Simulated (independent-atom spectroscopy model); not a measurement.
**X-ray reflectivity of C / CaF₂ / SrTiO₃**

Calculated: specular X-ray reflectivity by Parratt recursion with Névot-Croce roughness and Henke factors; no beam divergence or background; θ is the grazing angle of incidence, not 2θ. Photon energy 8047.8 eV; layers from the top.

```
 layer  density (g/cm³)  thickness (nm)  roughness of its top (nm)
     C             2.08            8.41                       0.54
  CaF₂             2.87            6.95                       0.12
SrTiO₃             5.12       substrate                       0.22
```

```tsv
θ (°)	log₁₀ R
0.1	0.00
0.15	0.00
0.2	-0.01
0.25	-0.05
0.3	-0.33
0.35	-1.14
0.4	-1.68
0.45	-2.77
0.5	-3.03
0.55	-2.36
0.6	-2.28
0.65	-2.47
0.7	-2.94
0.75	-3.92
0.8	-3.83
0.85	-3.38
0.9	-3.37
0.95	-3.69
1	-4.65
1.05	-4.56
1.1	-3.86
1.15	-3.70
1.2	-3.79
1.25	-4.12
1.3	-4.70
1.35	-4.70
1.4	-4.36
1.45	-4.29
1.5	-4.48
1.55	-5.03
1.6	-7.90
1.65	-5.16
1.7	-4.77
1.75	-4.73
1.8	-4.91
1.85	-5.20
1.9	-5.23
1.95	-5.03
2	-4.94
2.05	-5.03
2.1	-5.33
2.15	-5.98
2.2	-6.68
2.25	-5.91
2.3	-5.67
2.35	-5.68
2.4	-5.77
2.45	-5.74
2.5	-5.59
2.55	-5.49
2.6	-5.51
2.65	-5.66
2.7	-5.94
2.75	-6.35
2.8	-6.67
2.85	-6.65
2.9	-6.59
2.95	-6.53
3	-6.37
3.05	-6.18
```

The reflectivity stays below one half from 0.3° on. Away from its ends the grid shows 9 minima deeper than 0.02 in log₁₀ R, and log₁₀ R is -6.2 at 3.05°.
